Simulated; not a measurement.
**AuCu3-type GdIr3**

Method: PBE, scalar-relativistic; collinear spin; PAW, 420 eV, Γ-centred 8×8×8 mesh, 0.05 eV Gaussian smearing. The datasets are the program's generated set soft_2.

```
Gd Ir
1.0
     4.07101    0.00000    0.00000
     0.00000    4.07101    0.00000
     0.00000    0.00000    4.07101
Gd Ir
1 3
Direct
  0.00000 0.00000 0.00000
  0.00000 0.50000 0.50000
  0.50000 0.50000 0.00000
  0.50000 0.00000 0.50000
```

The cell came from substitution into a structure type; no database entry of this phase was matched, which doesn't show that none exists.

Magnetic state: ferromagnetic, site spin moments Gd 6.88 μB.

The cell above was scaled in volume, its shape and atoms being fixed by the lattice's symmetry. Energies are counted from the cell above.

The cell is relaxed to zero pressure at this level.

```csv
V (Å³/atom),ΔE (meV/atom),P (GPa),largest moment (μB)
15.94,36.1,13.2,6.85
16.19,18.5,9.1,6.86
16.53,4.4,4.3,6.87
16.87,0.0,0.0,6.88
17.20,4.1,-3.9,6.89
17.54,15.9,-7.3,6.90
18.05,46.2,-11.8,6.91
18.55,89.4,-15.5,6.92
```

Problem. What do the points give for the equilibrium volume, the bulk modulus and its pressure derivative (third-order Birch–Murnaghan)?

Solution. V0 = 16.87 Å³/atom, B0 = 204 GPa, B0′ = 4.8.

B0·V0 = 203.7 GPa × 16.87 Å³ = 21.45 eV/atom sets the scale: near the minimum ΔE ≈ ½ B0 V0 x², with x = V/V0 − 1, and a pressure of 2.0 GPa squeezes the volume by about 1 %. At the ends of the curve: x = −5.5 % predicts 32.4 meV/atom and the run gives 36.1; x = +10.0 % predicts 107.3 meV/atom and the run gives 89.4. Compression costs more and expansion less than the parabola says, since the crystal stiffens as it shrinks; B0′ measures that.

Without a U the 4f levels of Gd lie too near the Fermi level, so their share of the states there, and what hangs on it, is overstated. Spin–orbit coupling, which matters for such heavy elements, is left out. The run wasn't fully tested for a lower electronic state. Site moments are of spin, integrated over atomic spheres. The moments were started parallel, and the real magnetic order may be another. The run is a metal.

Time and hardware: 8 of the runs behind this (inputs of 4 atoms) took 12 to 44 s of wall time each (median 12 s), on 2 threads of Arm Neoverse V1. Launch command: `dft run input.yaml --threads 2 --pin off --max-ram 2662MiB --backend cpu --events-out ev --progress --plain --runs-dir out`. The hosts were shared, and the program was a development build.
